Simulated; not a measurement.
Zr₂NS₂:
```yaml
crystal:
  lattice:
    - [3.43935, 0.00000, 0.00000]
    - [-1.71968, 2.97857, 0.00000]
    - [0.00000, 0.00000, 38.00000]
  atoms:
    - { symbol: S, position: [0.33333, 0.66667, 0.42465] }
    - { symbol: Zr, position: [0.66667, 0.33333, 0.46598] }
    - { symbol: N, position: [0.00000, 0.00000, 0.50000] }
    - { symbol: Zr, position: [0.33333, 0.66667, 0.53402] }
    - { symbol: S, position: [0.66667, 0.33333, 0.57535] }
```
The layer is periodic in x and y and isolated along z.

In-plane strain on the PBE-relaxed layer, atoms relaxed; the unnamed program at the PBE level (PAW). Strained cells keep their symmetry and size, so buckling under compression is not allowed; words on stability below refer to the unstrained layer.

| strain x / y (%) | ΔE (meV/atom) | tension xx (N/m) | tension yy (N/m) | thickness (Å) | work function (eV) |
|---|---|---|---|---|---|
| -4 / -4 | 51.2 | -10.87 | -10.87 | 5.90 | 5.78 |
| -2 / -2 | 12.2 | -4.99 | -4.99 | 5.81 | 5.79 |
| -1 / 0 | 1.2 | -1.87 | -0.49 | 5.75 | 5.79 |
| 0 / 0 | 0.0 | 0.00 | 0.00 | 5.73 | 5.79 |
| 1 / 0 | 1.1 | 1.74 | 0.47 | 5.71 | 5.79 |
| 2 / 2 | 11.2 | 4.18 | 4.18 | 5.64 | 5.79 |
| 4 / 4 | 42.7 | 7.65 | 7.65 | 5.56 | 5.77 |

Space group P-3m1 (M2XT2 MXene (fcc sites)-type). The layer was typed in or built on a layer type; whether it exists free-standing was not checked. The cell was relaxed with PBE under the symmetry of its start; its stability against distortions is not shown here. The workflow began spin-polarised and lost its moments.

Potentials: the later of the program's two PAW sets.
